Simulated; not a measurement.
## Pa₃Te

Method: LDA, scalar-relativistic; collinear spin; PAW, 420 eV, Γ-centred 8×8×8 mesh, 0.05 eV Gaussian smearing; PAW files: the program's generated set soft_2.

```cif
data_structure
_symmetry_space_group_name_H-M 'P 1'
_symmetry_Int_Tables_number 1
_cell_length_a 4.4875
_cell_length_b 4.4875
_cell_length_c 4.4875
_cell_angle_alpha 90.000
_cell_angle_beta 90.000
_cell_angle_gamma 90.000
_cell_volume 90.37
loop_
_atom_site_label
_atom_site_type_symbol
_atom_site_fract_x
_atom_site_fract_y
_atom_site_fract_z
_atom_site_occupancy
Pa1 Pa 0.00000 0.50000 0.50000 1
Pa2 Pa 0.50000 0.00000 0.50000 1
Pa3 Pa 0.50000 0.50000 0.00000 1
Te1 Te 0.00000 0.00000 0.00000 1
```

The chain of runs began from a structure of the Materials Project database, expanded in volume; all values here are this work's own. Such entries can be computed or ordered models and not known phases.

Magnetic state: non-magnetic, site spin moments none.

Problem. Which orbitals carry the states at the Fermi level, and how many states are there?

Solution. Within 0.1 eV of it: Pa 5f 66 %, Pa 6d 26 % (shares among the projected shells; no valence p shell of Pa is among them). The density of states at the Fermi level is about 4.8 states/eV per cell, averaged over 0.3 eV.

Density of states (tetrahedra, averaged over 0.5 eV; states/eV per cell of 4 atoms; energy in eV from the Fermi level; projections on Löwdin-orthogonalised atomic orbitals, summed over sites):

```
    E  total  Pa 5f up  Pa 5f down  Pa 6d up  Pa 6d down  Te 5p
-5.60    2.2       0.0         0.0       0.4         0.4    1.0
-5.10    1.8       0.0         0.0       0.3         0.3    0.8
-4.60    3.2       0.1         0.1       0.5         0.5    1.6
-4.10    3.4       0.1         0.1       0.5         0.5    1.8
-3.60    1.0       0.1         0.1       0.1         0.1    0.5
-3.10    0.5       0.0         0.0       0.2         0.2    0.0
-2.60    1.5       0.1         0.1       0.5         0.5    0.0
-2.10    3.8       0.3         0.3       1.3         1.3    0.1
-1.60    4.0       0.4         0.4       1.3         1.3    0.1
-1.10    4.3       0.7         0.7       1.2         1.2    0.1
-0.60    7.4       2.2         2.2       1.2         1.2    0.2
-0.10    5.9       2.0         2.0       0.8         0.8    0.1
 0.40    7.8       3.1         3.1       0.6         0.6    0.1
 0.90   16.8       7.2         7.2       0.9         0.9    0.1
 1.40   13.6       5.9         5.9       0.6         0.6    0.1
 1.90   16.6       7.4         7.4       0.7         0.7    0.2
 2.40   15.4       6.5         6.5       0.8         0.8    0.3
 2.90    8.0       2.3         2.3       1.1         1.1    0.3
 3.40    5.3       0.9         0.9       1.2         1.2    0.2
 3.90    3.9       0.5         0.5       1.1         1.1    0.1
 4.40    4.7       0.4         0.4       1.6         1.6    0.1
 4.90    3.7       0.3         0.3       1.2         1.2    0.2
```

With 55 valence electrons in the calculation's cell and no magnetic order, the bands, two electrons each, can't all be full or empty: band theory demands a metal. (Only strong correlation, outside this picture, could make a Mott insulator of it.)

Scalar-relativistic only: spin–orbit splittings of the heavy atoms' levels are missing. The starting moments died out; a magnetic state reached from other starts isn't excluded.

The run behind this (4 atoms in its input, 2 SCF iterations) took 32 s of wall time on 4 threads (processor not recorded). Command: `dft run input.yaml --threads 4 --pin off --max-ram 4096MiB --backend cpu --events-out ev --progress --plain --runs-dir out`. The program was a development build.
